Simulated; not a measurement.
**NaFeO2-type CsPaO2**

Computed with an electronic-structure code (plane waves, PAW, 420 eV cutoff): PBE, scalar-relativistic, collinear spin, Γ-centred 10×10×5 mesh, 0.05 eV Gaussian smearing; PAW files: the program's generated set soft_2.

```yaml
crystal:
  lattice:
    - [1.85899, -1.07329, 13.91996]
    - [-1.85899, -1.07329, 13.91996]
    - [0.00000, -4.29316, 13.91996]
  atoms:
    - { symbol: Cs, position: [0.49999, 0.49999, 0.75000] }
    - { symbol: Pa, position: [0.00000, 0.00000, 0.00000] }
    - { symbol: O, position: [0.28766, 0.28766, 0.85617] }
    - { symbol: O, position: [0.71234, 0.71234, 0.64383] }
    - { symbol: Cs, position: [0.50001, 0.50001, 0.25000] }
    - { symbol: Pa, position: [0.00000, 0.00000, 0.50000] }
    - { symbol: O, position: [0.28766, 0.28766, 0.35617] }
    - { symbol: O, position: [0.71234, 0.71234, 0.14383] }
```

The structure was built from a prototype; whether the compound forms in it isn't claimed.

Magnetic state: antiferromagnetic, site spin moments Pa 0.81, -0.81 μB.

**Question.** Which orbitals carry the states at the Fermi level, and how many states are there?

**Answer.** Within 0.1 eV of it: Pa 5f 76 %, Pa 6d 12 % (shares among the projected shells). The density of states at the Fermi level is about 8.4 states/eV per cell, averaged over 0.3 eV.

Density of states (tetrahedra, averaged over 0.5 eV; states/eV per cell of 8 atoms; energy in eV from the Fermi level; projections on Löwdin-orthogonalised atomic orbitals, summed over sites):

```csv
E,total,O 2p,Pa 5f down,Pa 5f up,Pa 6d up,Pa 6d down
-6.60,8.9,6.4,0.2,0.2,0.8,0.8
-6.10,5.9,4.5,0.1,0.1,0.5,0.5
-5.60,6.8,5.2,0.1,0.1,0.4,0.4
-5.10,14.8,11.7,0.7,0.7,0.4,0.4
-4.60,8.8,7.2,0.4,0.4,0.1,0.1
-4.10,0.0,0.0,0.0,0.0,0.0,0.0
-3.60,0.0,0.0,0.0,0.0,0.0,0.0
-3.10,0.0,0.0,0.0,0.0,0.0,0.0
-2.60,0.0,0.0,0.0,0.0,0.0,0.0
-2.10,0.0,0.0,0.0,0.0,0.0,0.0
-1.60,0.0,0.0,0.0,0.0,0.0,0.0
-1.10,0.0,0.0,0.0,0.0,0.0,0.0
-0.60,3.6,0.1,0.8,0.8,0.5,0.5
-0.10,7.6,0.2,2.5,2.5,0.5,0.5
0.40,17.2,0.4,6.9,6.9,0.8,0.8
0.90,17.0,0.7,6.8,6.8,0.5,0.5
1.40,15.7,1.2,5.2,5.2,0.8,0.8
1.90,10.1,1.0,2.5,2.5,0.7,0.7
2.40,8.1,0.9,0.8,0.8,1.3,1.3
2.90,7.4,0.5,0.4,0.4,1.2,1.2
3.40,6.9,0.4,0.2,0.2,1.5,1.5
3.90,6.3,0.3,0.1,0.1,1.1,1.1
```

Without a U or exact exchange the f states pile up at the Fermi level, so the metal found here may be the functional's error. Scalar-relativistic only: spin–orbit splittings of the heavy atoms' levels are missing. The run wasn't fully tested for a lower electronic state. Site moments are of spin, integrated over atomic spheres.

Timing: the run behind this (8 atoms in its input, 3 SCF iterations) needed 7.3 min (wall time) on 2 threads (processor not recorded). The program was a development build.
